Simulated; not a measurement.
A run. Input:

Input:
```yaml
crystal:
  lattice:
    - [0.0, 3.19375, 3.19375]
    - [3.19375, 0.0, 3.19375]
    - [3.19375, 3.19375, 0.0]
  atoms:
    - { symbol: Ba, position: [0.0, 0.0, 0.0] }
    - { symbol: S, position: [0.5, 0.5, 0.5] }
kpoints:
  mp_grid: { grid: [7, 7, 7] }
basis: { xc_grid: 2 }
hamiltonian:
  xc: pbe
  pseudopotentials: { kind: paw }
scf:
  occupations: { method: gaussian, width: 0.05 }
relax:
  f_tol: 0.02
  max_steps: 150
  cell: {}
output: { eigenvalues: true }
```

Output (shortened):

```
Pseudopotential: Ba, paw, valence charge 10
Pseudopotential: S, paw, valence charge 6
Functional definition: PBE
Crystal: 2 atoms, lattice volume = 65.153 Å³
Basis set: ecut = 420 eV, 1243 PW (Γ), exchange–correlation on 64×64×64 points (8 copies of the dense FFT grid, shifted against one another)
Bands: 12, of which v1, the nominal top of the filled ones, is band 8 counted from 1 (7 counted from 0)
Symmetry: 48 space group operations
Space group: Fm-3m (ITA 225), of the structure as read, at distance tolerance 4.0e-5 Å
k-points: 20 of 343
SCF iter   1: F=—  HF=-6855.861238 eV  |F-HF|=—  |Δ(HF+E_count)|=         —  Δρ=7.19e-4  dr2=8.04e-4  ethr=1.77e-3  ⟨swp⟩=9.2  Hψ=1994  notcnv=0
preconditioner: auto → none
SCF iter   2: F=—  HF=-6855.860890 eV  |F-HF|=—  |Δ(HF+E_count)|=   3.48e-4  Δρ=2.24e-4  dr2=2.19e-5  ethr=5.03e-6  ⟨swp⟩=2.2  Hψ=532  notcnv=0
SCF iter   3: F=—  HF=-6855.860898 eV  |F-HF|=—  |Δ(HF+E_count)|=   7.18e-6  Δρ=9.91e-5  dr2=5.15e-6  ethr=1.37e-7  ⟨swp⟩=2.6  Hψ=396  notcnv=0
SCF iter   4: F=—  HF=-6855.860903 eV  |F-HF|=—  |Δ(HF+E_count)|=   5.05e-6  Δρ=4.49e-5  dr2=8.96e-7  ethr=3.22e-8  ⟨swp⟩=2.4  Hψ=330  notcnv=0
iter 5 did not close the SCF: its close was put off for the readings that it lacked (scf_convergence_deferred on its scf_iter line)
SCF iter   5: F=-6855.860904 eV  HF=-6855.860904 eV  |F-HF|=3.78e-8  |Δ(HF+E_count)|=   9.43e-7  Δρ=1.20e-5  dr2=7.05e-8  ethr=5.60e-9  ⟨swp⟩=2.6  Hψ=412  notcnv=0
SCF iter   6: F=-6855.860904 eV  HF=-6855.860904 eV  |F-HF|=1.36e-9  |Δ(HF+E_count)|=   5.77e-8  Δρ=1.71e-6  dr2=3.79e-9  ethr=4.41e-10  ⟨swp⟩=3.0  Hψ=1047  notcnv=0
SCF 1 converged in 6 iterations: F = -6855.860904 eV  dr2 = 3.79e-9
relax step   1: F+E_penalty+E_count = -6855.86090370 eV  Δ(F+E_penalty+E_count) = +0.000e0 eV  max|allowed force component| = 0.0 eV/Å  Δτ_max = 0.0000 Å  P = +0.835 GPa  Ω = 65.153 Å³  (6 SCF iters, dr2 threshold 1.00e-7 eV, accepted)
Crystal: 2 atoms, lattice volume = 66.773 Å³
Basis set: ecut = 420 eV, 1291 PW (Γ), exchange–correlation on 64×64×64 points (8 copies of the dense FFT grid, shifted against one another)
iter 1 solved again at ethr=1.63e-6 eV; its pass at ethr=3.10e-3 eV (dr2=2.61e-4 eV) is discarded
SCF iter   1: F=—  HF=-6855.863755 eV  |F-HF|=—  |Δ(HF+E_count)|=         —  Δρ=4.44e-4  dr2=2.54e-4  ethr=1.63e-6  ⟨swp⟩=2.2  Hψ=2194  notcnv=0
preconditioner: auto → none
SCF iter   2: F=—  HF=-6855.863819 eV  |F-HF|=—  |Δ(HF+E_count)|=   6.40e-5  Δρ=2.79e-4  dr2=7.25e-5  ethr=1.59e-6  ⟨swp⟩=3.0  Hψ=385  notcnv=0
SCF iter   3: F=—  HF=-6855.863846 eV  |F-HF|=—  |Δ(HF+E_count)|=   2.74e-5  Δρ=1.26e-4  dr2=1.29e-5  ethr=4.53e-7  ⟨swp⟩=2.0  Hψ=300  notcnv=0
SCF iter   4: F=—  HF=-6855.863862 eV  |F-HF|=—  |Δ(HF+E_count)|=   1.59e-5  Δρ=1.76e-5  dr2=3.01e-7  ethr=8.08e-8  ⟨swp⟩=2.7  Hψ=380  notcnv=0
SCF iter   5: F=-6855.863863 eV  HF=-6855.863863 eV  |F-HF|=1.17e-8  |Δ(HF+E_count)|=   4.90e-7  Δρ=3.52e-6  dr2=7.83e-9  ethr=1.25e-9  ⟨swp⟩=6.8  Hψ=1431  notcnv=0
SCF 2 converged in 5 iterations: F = -6855.863863 eV  dr2 = 7.83e-9
relax step   2: F+E_penalty+E_count = -6855.86386280 eV  Δ(F+E_penalty+E_count) = -2.959e-3 eV  max|allowed force component| = 0.0 eV/Å  Δτ_max = 0.0000 Å  P = -0.223 GPa  Ω = 66.773 Å³  energy of the carried Pulay correction = -1.571e-5 eV  (5 SCF iters, dr2 …
Crystal: 2 atoms, lattice volume = 66.425 Å³
iter 1 solved again at ethr=9.29e-8 eV; its pass at ethr=3.10e-3 eV (dr2=1.49e-5 eV) is discarded
SCF iter   1: F=—  HF=-6855.864122 eV  |F-HF|=—  |Δ(HF+E_count)|=         —  Δρ=9.58e-5  dr2=1.18e-5  ethr=9.29e-8  ⟨swp⟩=2.2  Hψ=2028  notcnv=0
preconditioner: auto → none
SCF iter   2: F=—  HF=-6855.864116 eV  |F-HF|=—  |Δ(HF+E_count)|=   6.51e-6  Δρ=6.02e-5  dr2=3.28e-6  ethr=7.40e-8  ⟨swp⟩=3.0  Hψ=388  notcnv=0
SCF iter   3: F=—  HF=-6855.864117 eV  |F-HF|=—  |Δ(HF+E_count)|=   1.36e-6  Δρ=2.65e-5  dr2=5.80e-7  ethr=2.05e-8  ⟨swp⟩=2.0  Hψ=301  notcnv=0
SCF iter   4: F=-6855.864118 eV  HF=-6855.864118 eV  |F-HF|=1.87e-8  |Δ(HF+E_count)|=   5.97e-7  Δρ=4.12e-6  dr2=1.40e-8  ethr=7.78e-10  ⟨swp⟩=4.6  Hψ=1239  notcnv=0
SCF 3 converged in 4 iterations: F = -6855.864118 eV  dr2 = 1.40e-8
relax step   3: F+E_penalty+E_count = -6855.86411757 eV  Δ(F+E_penalty+E_count) = -2.548e-4 eV  max|allowed force component| = 0.0 eV/Å  Δτ_max = 0.0000 Å  P = -0.007 GPa  Ω = 66.425 Å³  energy of the carried Pulay correction = -1.236e-5 eV  (4 SCF iters, dr2 …
Crystal: 2 atoms, lattice volume = 66.425 Å³
iter 1 solved again at ethr=1.25e-6 eV; its pass at ethr=3.10e-3 eV (dr2=2.00e-4 eV) is discarded
SCF iter   1: F=—  HF=-6855.864136 eV  |F-HF|=—  |Δ(HF+E_count)|=         —  Δρ=6.64e-6  dr2=2.42e-8  ethr=1.25e-6  ⟨swp⟩=2.0  Hψ=2499  notcnv=0
preconditioner: auto → none
SCF iter   2: F=—  HF=-6855.864129 eV  |F-HF|=—  |Δ(HF+E_count)|=   6.89e-6  Δρ=3.77e-6  dr2=8.49e-9  ethr=1.51e-10  ⟨swp⟩=3.0  Hψ=529  notcnv=0
SCF iter   3: F=—  HF=-6855.864129 eV  |F-HF|=—  |Δ(HF+E_count)|=   4.06e-8  Δρ=1.87e-6  dr2=1.75e-9  ethr=5.31e-11  ⟨swp⟩=2.2  Hψ=318  notcnv=0
SCF iter   4: F=—  HF=-6855.864129 eV  |F-HF|=—  |Δ(HF+E_count)|=   2.26e-8  Δρ=8.19e-7  dr2=4.20e-10  ethr=1.09e-11  ⟨swp⟩=2.0  Hψ=380  notcnv=0
SCF iter   5: F=—  HF=-6855.864129 eV  |F-HF|=—  |Δ(HF+E_count)|=   2.56e-9  Δρ=3.02e-7  dr2=1.19e-10  ethr=2.62e-12  ⟨swp⟩=2.4  Hψ=347  notcnv=0
SCF iter   6: F=-6855.864129 eV  HF=-6855.864129 eV  |F-HF|=6.37e-12  |Δ(HF+E_count)|=  2.73e-11  Δρ=5.84e-8  dr2=4.19e-12  ethr=1.00e-12  ⟨swp⟩=4.1  Hψ=1229  notcnv=0
SCF 4 converged in 6 iterations: F = -6855.864129 eV  dr2 = 4.19e-12
relax step   4: F+E_penalty+E_count = -6855.86412891 eV  Δ(F+E_penalty+E_count) = -1.134e-5 eV  max|allowed force component| = 0.0 eV/Å  Δτ_max = 0.0000 Å  P = -0.007 GPa  Ω = 66.425 Å³  stress off target by 7.28e-3 GPa  SCF on the basis re-selected at this …
basis re-selected at this cell: Δ(F+E_penalty+E_count) = -1.134e-5 eV, ΔP =  0.000 GPa vs the last step
the relaxation is at rest under the 48 symmetry operations that the run kept from its start: a minimum is not shown …
SCF converged after 6 iterations
Free energy (F): -6855.864129 eV
Harris-Foulkes:  -6855.864129 eV  (|F-HF|=6.37e-12)
Internal energy: -6855.864129 eV  (E = F + TS)
E sigma→0 (E₀):  -6855.864129 eV
Fermi energy:    6.755270 eV
--- Per-component energies (eV) ---
  E_band       = -54.171185
  E_kinetic    = 275.977306
  E_local      = -409.346266  (includes V_loc(G=0)·N_el)
  E_nonlocal   = 85.119811
  E_hartree    = 129.722321
  E_xc         = -266.480916
  E_vxc        = -224.684725  (∫ρ·V_xc dr)
  E_paw        = -5826.080699  (= ΣΔE_a)
  E_vpaw       = -40.681962  (= ΣTr[D̂ρ^β])
  E_aug_tail   =  0.000000  (compensation charges beyond the density's cutoff)
  E_ewald      = -844.775686
  E_smearing   =  0.000000  (= −TS)
  E_closure    = 0.000000  (closes the sum)
  Σ components = -6855.864129   (vs F -6855.864129, Δ=0.00e0)
  [band-id]    e_kinetic+e_local+e_nonlocal+2·e_hartree+e_vxc+e_vpaw+e_augmentation_tail = -54.171194   (vs E_band -54.171185, Δ=-8.58e-6)
--- Forces (eV/Å), atoms counted from 1 ---
  atom   1  Ba     0.00000000     0.00000000     0.00000000
  atom   2  S      0.00000000     0.00000000     0.00000000
  max |Σ_I F_I| component: 0.0 eV/Å
--- Stress (GPa, compression-positive) ---
       -0.007278       0.000000       0.000000
        0.000000      -0.007278       0.000000
        0.000000       0.000000      -0.007278
  P = ⅓ Tr σ = -0.0073 GPa (-0.073 kbar)
--- Band table (eV; the first three rows and the last of 20) ---
  k-point 0: bands = ["-20.3951", "-5.4576", "-5.4576", "-5.4576", "-4.6532", "5.6104", "5.6104", "5.6104", "9.2021", "9.5695", "9.5695", "9.5695"]
  k-point 1: bands = ["-20.3875", "-5.7962", "-5.4645", "-5.4645", "-4.2987", "5.1349", "5.3766", "5.3766", "9.5401", "9.8494", "9.8494", "9.9440"]
  k-point 2: bands = ["-20.3703", "-6.2400", "-5.4799", "-5.4799", "-3.8170", "4.3538", "4.9496", "4.9496", "9.8375", "10.6254", "10.6254", "11.2831"]
  k-point 19: bands = ["-20.3429", "-6.0525", "-5.7951", "-5.6580", "-4.0251", "4.5577", "5.0856", "5.1488", "9.5577", "10.4167", "11.9881", "12.6113"]
--- Relaxed structure (3 steps of the walk, 3 accepted, 1 SCFs on fresh bases) ---
  F+E_penalty+E_count = -6855.86412891 eV   max|allowed force component| = 0.0 eV/Å   (the final SCF, on the basis selected at the relaxed cell)
  cell:  # Å, volume = 66.4247 Å³
    - [0.0, 3.214399119945238, 3.214399119945238]
    - [3.214399119945238, 0.0, 3.214399119945238]
    - [3.214399119945238, 3.214399119945238, 0.0]
  atoms:
    - { symbol: Ba, position: [0.0, 0.0, 0.0] }
    - { symbol: S, position: [0.49999999999999994, 0.49999999999999994, 0.49999999999999994] }
```

Cost: roughly 4 core-seconds on shared cores.

The cell was relaxed with PBE under the symmetry of its start. Spin–orbit coupling is left out wherever it is not named.

Potentials: the later of the program's two PAW sets.

The program is a plane-wave DFT code.
